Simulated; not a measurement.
Here is the system:

GaAs:
```
GaAs
1.0
    3.98872     0.00000     0.00000
   -1.99436     3.45433     0.00000
    0.00000     0.00000     6.57292
Ga As
2 2
Direct
  0.33333   0.66667   0.00000
  0.66667   0.33333   0.50000
  0.33333   0.66667   0.37400
  0.66667   0.33333   0.87400
```

This is the PBEsol-relaxed structure. Cartesian axes are those of the cell as given.

All from PBEsol in a plane-wave PAW code, unless another level is named. Give the Debye temperature from the elastic constants.

331 K.

Give the elastic constants (relaxed ions, GPa).

C11 = 132, C12 = 44.8, C13 = 29.0, C33 = 154, C44 = 34.5.

Space group P6_3mc (wurtzite). The workflow started from a Materials Project entry (that database holds measured and hypothetical structures alike); the Crystallography Open Database copy checked does not list it. It is not the phase usual at ambient conditions (space group No. 216). Symmetry was held in the PBEsol relaxation; its stability against distortions is not shown here.

Potentials: the earlier of the program's two PAW sets. The files were generated under PBE; for other functionals the program regenerates the frozen cores, and for LDA and PBEsol the local potential too.
